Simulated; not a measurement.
Si (Fd-3m) was relaxed and computed twice (plane waves, PAW), once with PBE and once with r²SCAN.

```tsv
	run 1	run 2
cell	a = b = c = 11.770 Å, α = β = γ = 90.00°	a = 11.876 Å, b = 11.876 Å, c = 11.876 Å, α = 90.00°, β = 90.00°, γ = 90.00°
gap (eV)	0.11	none
B₀ by P(V) fit (GPa)	29.8	26.4
```

Q: Which run used which functional?

A: Run 1 is r²SCAN, run 2 is PBE.

Not the usual ambient phase: Si, Fd-3m (Si on 32e). Unstable at this level: Si, Fd-3m (Si on 32e) with r²SCAN. All cells were relaxed under the symmetry of their starts (and spin orders); stability against distortions was not tested throughout.

Potentials: the later of the program's two PAW sets.

The program is a plane-wave DFT code.
